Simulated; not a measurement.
The relaxed structure here is a generated cell of Sn: the first start was made by placing the elements on the sites of a structure type, and the end was not matched to a known phase here, so it may be hypothetical. Known forms of Sn include space group No. 141, 227.

The end point of a relaxation of Sn. Calculation: PBEsol (plane waves to 420 eV, PAW, scalar-relativistic).

```xyz
8
Lattice="5.9995 0.0000 0.0000 0.0000 5.9995 0.0000 0.0000 0.0000 5.9995" Properties=species:S:1:pos:R:3 pbc="T T T"
Sn     1.4999     0.0000     2.9998
Sn     4.4997     0.0000     2.9998
Sn     0.0000     2.9998     1.4999
Sn     0.0000     2.9998     4.4997
Sn     2.9998     1.4999     0.0000
Sn     2.9998     4.4997     0.0000
Sn     0.0000     0.0000     0.0000
Sn     2.9998     2.9998     2.9998
```

Q: Determine the symmetry and give the standard cell with its independent sites.

A: Space group Pm-3n (No. 223); a = b = c = 6.000 Å, α = β = γ = 90.00°

| atom | site | symmetry | x | y | z |
|---|---|---|---|---|---|
| Sn | 6c | -4m.2 | 0.0000 | 0.5000 | 0.2500 |
| Sn | 2a | m-3. | 0.0000 | 0.0000 | 0.0000 |

Q: Give the shortest distances between elements (the closest pairs, up to four, under 3.6 Å).

A: Sn–Sn 3.00 Å.

| Property | Value |
|---|---|
| Volume per atom | 26.99 Å³ |
| Band gap | zero (metallic) |
| Density of states at the Fermi level | about 0.86 states/eV/atom (0.05 eV Fermi–Dirac broadening, 8×8×8 k-mesh) |

No spin polarisation in the result.

The run could not lower the symmetry of its start; a shaken copy of this end point relaxes with PBEsol to P6/mmm (No. 191), 0.10 eV/atom lower.
